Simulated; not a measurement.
## Equation of state of VPt

```cif
data_structure
_symmetry_space_group_name_H-M 'P4/mmm'
_symmetry_Int_Tables_number 123
_cell_length_a 2.6863
_cell_length_b 2.6863
_cell_length_c 3.8926
_cell_angle_alpha 90.000
_cell_angle_beta 90.000
_cell_angle_gamma 90.000
_cell_volume 28.09
loop_
_atom_site_label
_atom_site_type_symbol
_atom_site_symmetry_multiplicity
_atom_site_Wyckoff_symbol
_atom_site_fract_x
_atom_site_fract_y
_atom_site_fract_z
_atom_site_occupancy
V1 V 1 d 0.50000 0.50000 0.50000 1
Pt1 Pt 1 a 0.00000 0.00000 0.00000 1
```

The runs use the primitive cell with vectors (2.686, 0.000, 0.000), (0.000, 2.686, 0.000), (0.000, 0.000, 3.893) Å, to which the k mesh refers.

Structure from Materials Project entry mp-2678 (possibly hypothetical), not relaxed further.

Spin polarisation is left out, and whether a magnetic state lies lower isn't shown here.

No spin–orbit coupling, which matters for the heavy atoms here.

All numbers are computed: DFT, r2SCAN, all-electron LAPW, scalar-relativistic; DFT, r2SCAN, PAW with the program's default frozen-core files, scalar-relativistic.

For LAPW: a Γ-centred 15×15×11 k mesh, Fermi–Dirac smearing of 0.05 eV, basis error target 0.25 meV/atom, no spin polarisation. PAW takes a cutoff of 500 eV at this cell (files made with PBE, cores remade for this functional). The runs share mesh, smearing and spin set-up. Plane-wave (PAW) pressures include the program's estimate of the Pulay term.

The cell above is scaled evenly, with fractional coordinates and shape held.

Question: Estimate the equilibrium volume and bulk modulus that LAPW (all electrons) gives for this fixed shape.

Answer: V0 = 14.01 Å³/atom, B0 = 263 GPa, B0′ = 4.7, from a third-order Birch–Murnaghan fit to these pressures:
```csv
V/V(cell),V (Å³/atom),"P, LAPW (GPa)","P, PAW (GPa)","free energy over the lowest listed, PAW (meV/atom)"
0.9500,13.342,14.32,14.23,27.9
0.9750,13.693,6.26,6.18,5.7
1.0000,14.045,-0.72,-0.79,0.0
1.0250,14.396,-6.76,-6.82,8.5
1.0500,14.747,-11.99,-12.03,29.3
```

PAW's V0 lies -0.03 % from the all-electron value and its B0 -0.1 %. With shape and internal coordinates held, B0 is an upper bound to the relaxed modulus.

Run times: 10 timed runs behind this (inputs of 2 atoms) took 17 s to 3.2 min of wall time each (median 89 s), on one thread (processor not recorded). Launch command: `dft run input.yaml --threads 1 --pin off --max-ram 2048MiB --backend cpu --events-out ev --progress --plain --runs-dir out`. The program was a development build.
